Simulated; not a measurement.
Task: Each is relaxed and computed with an electronic-structure code at the PBE level (PAW). Which is the only one with a gap?
A. SiC, Pnma (Si on 4c, C on 4c)
B. BaSi2, Fddd (Si on 16f, Ba on 8a)
C. SiW, P-6m2 (W on 1a, Si on 1f)
D. SiSn, NiAs type

Result: A, SiC, Pnma (Si on 4c, C on 4c). SiC: gap 2.54 eV (indirect); BaSi2: metal; SiW: metal; SiSn: metal. Constructed cells (a structure type filled with these elements, in neither database checked): BaSi2, Fddd (Si on 16f, Ba on 8a); SiW, P-6m2 (W on 1a, Si on 1f); SiSn, NiAs type. Typed or built starts, not in the databases checked: SiC, Pnma (Si on 4c, C on 4c). Not the usual ambient phase: SiC, Pnma (Si on 4c, C on 4c). All cells were relaxed under the symmetry of their starts (and spin orders); stability against distortions was not tested throughout. Rows with no word on spin ran without spin polarisation. Spin–orbit coupling is left out wherever it is not named.

Potentials: the later of the program's two PAW sets.
